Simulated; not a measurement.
TiS2:
```
TiS2
1.0
    3.41480     0.00000     0.00000
   -1.70740     2.95731     0.00000
    0.00000     0.00000     5.78908
Ti S
1 2
Direct
  0.00000   0.00000   0.00000
  0.33333   0.66667   0.24213
  0.66667   0.33333   0.75787
```

Cartesian axes are those of the cell as given.

### Question
Give the high-frequency dielectric tensor and the Born effective charge tensors of the independent atoms from DFPT, r²SCAN+D4 in a plane-wave PAW code.

### Answer

ε∞:
```
19.9  0.00  0.00
0.00  19.9  0.00
0.00  0.00  7.40
```
Z* of atom 1 (Ti), rows: field, columns: displacement, in e:
```
8.05  0.00  0.00
0.00  8.05  0.00
0.00  0.00  1.95
```
Z* of atom 2 (S), rows: field, columns: displacement, in e:
```
-4.03   0.00   0.00
 0.00  -4.03   0.00
 0.00   0.00  -0.97
```

Static charges for comparison (Bader): Ti1 +1.86, S2 -0.93 e. Born charges measure polarisation by displacement and can exceed these by far.

Space group P-3m1 (CdI2 type). The cell was relaxed with r²SCAN+D4 under the symmetry of its start. No spin polarisation was allowed.

Potentials: the later of the program's two PAW sets.
